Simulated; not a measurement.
Hf$_{2}$CO$_{2}$:
```xyz
5
Lattice="3.2742 0.0000 0.0000 -1.6371 2.8355 0.0000 0.0000 0.0000 36.0000" Properties=species:S:1:pos:R:3 pbc="T T F"
O      0.0000     1.8904    15.6868
Hf     1.6371     0.9452    16.6209
C      0.0000     0.0000    18.0000
Hf     0.0000     1.8904    19.3791
O      1.6371     0.9452    20.3132
```
Free-standing layer in the xy plane with vacuum along z and no interaction between images.

In-plane strain on the PBE-relaxed layer, atoms relaxed; PBE in a plane-wave PAW code. Band edges on the k-mesh, from the upper vacuum level. Strained cells keep their symmetry and size, so buckling under compression is not allowed; words on stability below refer to the unstrained layer.

```json
[
 {"strain x / y (%)": "-4 / -4", "ΔE (meV/atom)": "70.4", "tension xx (N/m)": "-16.36", "tension yy (N/m)": "-16.36", "thickness (Å)": "4.80", "VBM (eV)": "-5.57", "CBM (eV)": "-4.98"},
 {"strain x / y (%)": "-2 / -2", "ΔE (meV/atom)": "…", "tension xx (N/m)": "…", "tension yy (N/m)": "…", "thickness (Å)": "…", "VBM (eV)": "…", "CBM (eV)": "…"},
 {"strain x / y (%)": "-1 / 0", "ΔE (meV/atom)": "…", "tension xx (N/m)": "…", "tension yy (N/m)": "…", "thickness (Å)": "…", "VBM (eV)": "…", "CBM (eV)": "…"},
 {"strain x / y (%)": "0 / 0", "ΔE (meV/atom)": "0.0", "tension xx (N/m)": "0.00", "tension yy (N/m)": "0.00", "thickness (Å)": "4.63", "VBM (eV)": "-5.34", "CBM (eV)": "-4.35"},
 {"strain x / y (%)": "1 / 0", "ΔE (meV/atom)": "1.6", "tension xx (N/m)": "2.73", "tension yy (N/m)": "0.73", "thickness (Å)": "4.61", "VBM (eV)": "-5.28", "CBM (eV)": "-4.29"},
 {"strain x / y (%)": "2 / 2", "ΔE (meV/atom)": "15.8", "tension xx (N/m)": "6.57", "tension yy (N/m)": "6.57", "thickness (Å)": "4.55", "VBM (eV)": "-5.23", "CBM (eV)": "-4.10"},
 {"strain x / y (%)": "4 / 4", "ΔE (meV/atom)": "61.0", "tension xx (N/m)": "12.19", "tension yy (N/m)": "12.19", "thickness (Å)": "4.47", "VBM (eV)": "-5.14", "CBM (eV)": "-3.89"}
]
```

Q: Fill in the missing entries.

A: 
- -1 / 0, ΔE (meV/atom): 1.7
- -1 / 0, tension xx (N/m): -2.87
- -1 / 0, tension yy (N/m): -0.75
- -1 / 0, thickness (Å): 4.65
- -1 / 0, VBM (eV): -5.34
- -1 / 0, CBM (eV): -4.44
- -2 / -2, ΔE (meV/atom): 17.0
- -2 / -2, tension xx (N/m): -7.61
- -2 / -2, tension yy (N/m): -7.61
- -2 / -2, thickness (Å): 4.71
- -2 / -2, VBM (eV): -5.45
- -2 / -2, CBM (eV): -4.64

Space group P-3m1 (M2XT2 MXene (fcc sites)-type). The layer was typed in or built on a layer type; whether it exists free-standing was not checked. Symmetry was held in the PBE relaxation; whether a distortion lowers the energy is not shown. No spin polarisation was allowed. Scalar-relativistic: spin–orbit coupling is off unless named, which matters more the heavier the elements.

Potentials: the later of the program's two PAW sets.

Edges and masses are those of Kohn–Sham bands, whose gap is no quasiparticle gap.
